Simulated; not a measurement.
LiF (zinc blende, F-43m) at seven volumes, r²SCAN (plane waves, PAW), scaled uniformly. One row is withheld.

```
V (Å³/atom)  P (GPa)  gap on the k-mesh (eV)
-----------  -------  ----------------------
8.983           6.72                    9.23
9.279              ?                       ?
9.575           1.90                    8.84
9.871           0.00                    8.66
10.167         -1.62                    8.49
10.463         -3.01                    8.33
10.760         -4.21                    8.18
```

**Question.** Fit the shown pressures and predict the withheld one.

**Answer.** P = (3/2)B₀(x^(7/2) − x^(5/2))[1 + (3/4)(B′ − 4)(x − 1)] with x = (V₀/V)^(2/3). Least squares on the six rows gives V₀ = 9.871 Å³/atom, B₀ = 58.5 GPa, B′ = 4.19. At V = 9.279, x = 1.0421 and P = 4.12 GPa. The run itself gave 4.12 GPa.

**Question.** Do the same for the gap.

**Answer.** A parabola in y = ln(V/V₀) gives E_g = 8.66 + (-5.8)y + (3)y² eV; at y = -0.0618 that is 9.03 eV. The run gave 9.03 eV.

The start of the workflow was typed in or built on a structure type; neither database checked (COD, Materials Project) lists it. It is not the phase usual at ambient conditions (space group No. 225). The r²SCAN relaxation kept the symmetry of its start; whether a distortion lowers the energy is not shown.

Potentials: the later of the program's two PAW sets.
